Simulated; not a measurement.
What does the program print for the nuclei with this input?

The cell is a Materials Project structure (computed, not necessarily an observed phase).

```yaml
crystal:
  lattice:
    - [7.543312, -3.24432, 0.0]
    - [7.543312, 3.24432, 0.0]
    - [-1.462469, 0.0, 5.273033]
  atoms:
    - { symbol: Na, position: [0.850327, 0.688516, 0.017832] }
    - { symbol: Na, position: [0.311484, 0.149673, 0.982168] }
    - { symbol: H, position: [0.519623, 0.662551, 0.758777] }
    - { symbol: H, position: [0.337449, 0.480377, 0.241223] }
    - { symbol: H, position: [0.522919, 0.684268, 0.053608] }
    - { symbol: H, position: [0.315732, 0.477081, 0.946392] }
    - { symbol: S, position: [0.022654, 0.02548, 0.345533] }
    - { symbol: S, position: [0.97452, 0.977346, 0.654467] }
    - { symbol: S, position: [0.903377, 0.364843, 0.417896] }
    - { symbol: S, position: [0.635157, 0.096623, 0.582104] }
    - { symbol: O, position: [0.655365, 0.527776, 0.385849] }
    - { symbol: O, position: [0.472224, 0.344635, 0.614151] }
    - { symbol: O, position: [0.9995, 0.358715, 0.218568] }
    - { symbol: O, position: [0.641285, 0.0005, 0.781432] }
    - { symbol: O, position: [0.999643, 0.383123, 0.676239] }
    - { symbol: O, position: [0.616877, 0.000357, 0.323761] }
    - { symbol: O, position: [0.499676, 0.758869, 0.917088] }
    - { symbol: O, position: [0.241131, 0.500324, 0.082912] }
kpoints:
  mp_grid: { grid: [5, 5, 6] }
scf:
  occupations: { method: fermi_dirac, width: 0.05 }
hamiltonian:
  xc: r2scan
  pseudopotentials: { kind: paw }
output:
  forces: true
  stress: true
  populations: true
  efg:
    quadrupole_moments_barn: { Na: 0.104, H: 0.00285783, S: -0.0694, O: -0.02558 }
    contact_densities: true
```

```sh
dft run input.yaml --threads 1 --pin off --max-ram 2560MiB --backend cpu --events-out ev --progress --plain --runs-dir out
```

Of the output, the block on the nuclei alone is shown; the set-up, the SCF iterations, energies, forces and stress are cut. One atom of each set with nearly equal values is shown.

```
--- PAW observables at the nuclei: V_zz in 10²¹ V/m², potentials from the cell's mean, atoms counted from 1 ---
  atom   1  Na V_zz =    -0.611474   η = 0.6366   by run symmetry: allowed   C_q = -1.5377 MHz
            electrostatic potential = -975.998706 V   contact ρ = 5892.258341 e/Å³
  atom   3  H  V_zz =    +3.766414   η = 0.1095   by run symmetry: allowed   C_q = +0.2603 MHz
            electrostatic potential = -34.434027 V   contact ρ = 2.873157 e/Å³
  atom   5  H  V_zz =    +3.624783   η = 0.1206   by run symmetry: allowed   C_q = +0.2505 MHz
            electrostatic potential = -34.422211 V   contact ρ = 2.858730 e/Å³
  atom   7  S  V_zz =   -26.510792   η = 0.5979   by run symmetry: allowed   C_q = +44.4873 MHz
            electrostatic potential = -1626.064684 V   contact ρ = 19743.885080 e/Å³
  atom   9  S  V_zz =    +0.974999   η = 0.5568   by run symmetry: allowed   C_q = -1.6361 MHz
            electrostatic potential = -1621.002306 V   contact ρ = 19728.641063 e/Å³
  atom  11  O  V_zz =   +13.074197   η = 0.1885   by run symmetry: allowed   C_q = -8.0867 MHz
            electrostatic potential = -616.644647 V   contact ρ = 2154.388243 e/Å³
  atom  13  O  V_zz =   +12.950109   η = 0.3405   by run symmetry: allowed   C_q = -8.0099 MHz
            electrostatic potential = -616.510139 V   contact ρ = 2153.568179 e/Å³
  atom  15  O  V_zz =   +13.021621   η = 0.2868   by run symmetry: allowed   C_q = -8.0542 MHz
            electrostatic potential = -616.529237 V   contact ρ = 2153.519750 e/Å³
  atom  17  O  V_zz =   -15.160320   η = 0.8073   by run symmetry: allowed   C_q = +9.3770 MHz
            electrostatic potential = -616.032689 V   contact ρ = 2149.626447 e/Å³
```

Hardware: 1 thread of Arm Neoverse V1 (aarch64; 8 cores open to the job, memory cap 2.5 GiB, no GPU), a shared host with a load of 0.3 a core. Wall time 4.1 min, CPU time 4.1 min, peak memory 1.3 GiB.

The largest force is 0.6 eV/Å, so the atoms aren't at the calculated equilibrium and relaxing them would move these values. The lattice is static: at room temperature water may turn and average the couplings of its hydrogen.
